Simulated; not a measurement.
Li2Se:
```
Li2Se
1.0
    0.00000     2.92446     2.92446
    2.92446     0.00000     2.92446
    2.92446     2.92446     0.00000
Li Se
2 1
Direct
  0.25000   0.25000   0.25000
  0.75000   0.75000   0.75000
  0.00000   0.00000   0.00000
```

Cartesian axes are those of the cell as given.

### Question
Give the high-frequency dielectric tensor and the Born effective charge tensors of the independent atoms from DFPT, LDA (plane waves, PAW).

### Answer

ε∞:
```
4.45  0.00  0.00
0.00  4.45  0.00
0.00  0.00  4.45
```
Z* of atom 1 (Li), rows: field, columns: displacement, in e:
```
0.92  0.00  0.00
0.00  0.92  0.00
0.00  0.00  0.92
```
Z* of atom 3 (Se), rows: field, columns: displacement, in e:
```
-1.84   0.00   0.00
 0.00  -1.84   0.00
 0.00   0.00  -1.84
```

Space group Fm-3m (anti-fluorite). Symmetry was held in the LDA relaxation. Scalar-relativistic: spin–orbit coupling is off unless named, which matters more the heavier the elements.

Potentials: the later of the program's two PAW sets.
